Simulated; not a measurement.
Molecular dynamics on a 1×1×1 supercell (4 atoms) of LiLaO2 (ordering on rocksalt), relaxed with r2SCAN. Forces come from PBE in a PAW code: a Nosé-Hoover thermostat at fixed volume, 1300 K, steps of 1 fs. Spin polarisation is off, nuclei are classical, and the run is far too short for thermal averages. The structure comes from a prototype and may be hypothetical.

```yaml
crystal:
  lattice:
    - [1.8155160982, 1.048188708, 5.0388302373]
    - [-1.8155160982, 1.048188708, 5.0388302373]
    - [0.0, -2.096377416, 5.0388302373]
  atoms:
    - { symbol: Li, position: [1.0, 0.0, 0.0] }
    - { symbol: La, position: [0.5, 0.5, 0.5] }
    - { symbol: O, position: [0.2476386855, 0.2476386855, 0.2476386855] }
    - { symbol: O, position: [0.7523613145, 0.7523613145, 0.7523613145] }
kpoints:
  mp_grid: { grid: [4, 4, 4] }
hamiltonian:
  xc: pbe
scf:
  occupations: { method: fermi_dirac, width: 0.112 }
md:
  ensemble: nvt_nose_hoover
  temperature: 1300
  timestep: 1.0
  n_steps: 30
  initial_velocities: maxwell_boltzmann
  seed: 2785
```

Command: `dft run input.yaml --threads 4 --pin off --max-ram 3686MiB --backend cpu --events-out ev --progress --plain --runs-dir out`.

Question: It ran on 4 threads of Arm Neoverse N1 (shared host), load about 0.9 per core. About how long did it take, and how much host memory at the peak?

Answer: About 37 s, with a peak of 0.41 GiB.

Question: How do temperature and energy develop?

Answer: The temperature starts at 1300 K, is lowest at step 22 (513 K, 22 fs) and ends at 701 K. The thermostat hasn't had time to restore it. The atoms start on their lattice sites with kinetic energy alone, so much of it first passes into potential energy. 

| step | t (fs) | T (K) | free energy F from step 0 (meV/atom) | kinetic energy (meV/atom) | largest force (eV/Å) |
| --- | --- | --- | --- | --- | --- |
| 0 | 0 | 1300 | 0.0 | 126.0 | 0.00 |
| 1 | 1 | 1296 | 0.4 | 125.6 | 0.12 |
| 2 | 2 | 1283 | 1.6 | 124.4 | 0.24 |
| 3 | 3 | 1263 | 3.6 | 122.4 | 0.36 |
| 4 | 4 | 1234 | 6.4 | 119.7 | 0.47 |
| 5 | 5 | 1199 | 9.8 | 116.2 | 0.58 |
| 6 | 6 | 1157 | 13.9 | 112.2 | 0.68 |
| 7 | 7 | 1111 | 18.4 | 107.7 | 0.78 |
| 8 | 8 | 1059 | 23.4 | 102.7 | 0.87 |
| 9 | 9 | 1005 | 28.6 | 97.5 | 0.96 |
| 10 | 10 | 949 | 34.1 | 92.0 | 1.03 |
| 11 | 11 | 892 | 39.7 | 86.5 | 1.11 |
| 12 | 12 | 836 | 45.2 | 81.0 | 1.17 |
| 13 | 13 | 781 | 50.5 | 75.7 | 1.23 |
| 14 | 14 | 728 | 55.6 | 70.6 | 1.28 |
| 15 | 15 | 680 | 60.4 | 65.9 | 1.32 |
| 16 | 16 | 636 | 64.6 | 61.7 | 1.36 |
| 17 | 17 | 598 | 68.4 | 58.0 | 1.39 |
| 18 | 18 | 567 | 71.5 | 55.0 | 1.42 |
| 19 | 19 | 542 | 73.9 | 52.6 | 1.45 |
| 20 | 20 | 525 | 75.7 | 50.9 | 1.46 |
| 21 | 21 | 515 | 76.7 | 49.9 | 1.47 |
| 22 | 22 | 513 | 77.0 | 49.7 | 1.47 |
| 23 | 23 | 518 | 76.6 | 50.2 | 1.46 |
| 24 | 24 | 529 | 75.5 | 51.3 | 1.45 |
| 25 | 25 | 547 | 73.8 | 53.1 | 1.42 |
| 26 | 26 | 571 | 71.6 | 55.4 | 1.39 |
| 27 | 27 | 599 | 69.0 | 58.1 | 1.35 |
| 28 | 28 | 631 | 66.0 | 61.2 | 1.31 |
| 29 | 29 | 665 | 62.8 | 64.5 | 1.26 |
| 30 | 30 | 701 | 59.5 | 68.0 | 1.24 |

Positions (Å) and forces (eV/Å) at step 30:
```
Li   1.284   1.280   4.883     0.138  -0.026   0.481
La   0.023   0.010   7.554    -0.395  -0.373  -0.307
O   -0.066   0.045   3.890     0.335  -0.474  -1.045
O    0.098  -0.232  11.331    -0.078   0.872   0.871
```
